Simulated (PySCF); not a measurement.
AlI2+ (SMILES [I][Al+][I]): properties at several levels of theory

```json
[
 {"quantity": "highest occupied level", "value": "-15.69 eV", "level": "HF/def2-TZVPD, PySCF", "conditions": "[1]"},
 {"quantity": "highest occupied level", "value": "-12.16 eV", "level": "PBE/def2-TZVPD, PySCF", "conditions": "[1]"},
 {"quantity": "mean static polarisability", "value": "83.5 bohr³", "level": "HF/def2-TZVPD, PySCF", "conditions": "[1]"},
 {"quantity": "mean static polarisability", "value": "92.0 bohr³", "level": "PBE/def2-TZVPD, PySCF", "conditions": "[1]"},
 {"quantity": "orbital gap", "value": "10.83 eV", "level": "HF/def2-TZVPD, PySCF", "conditions": "[1]"},
 {"quantity": "orbital gap", "value": "3.44 eV", "level": "PBE/def2-TZVPD, PySCF", "conditions": "[1]"}
]
```

[1] gas phase, geometry B3LYP-D3(BJ)/def2-SVP.

Each value carries the errors of the level beside it; levels differ from row to row.
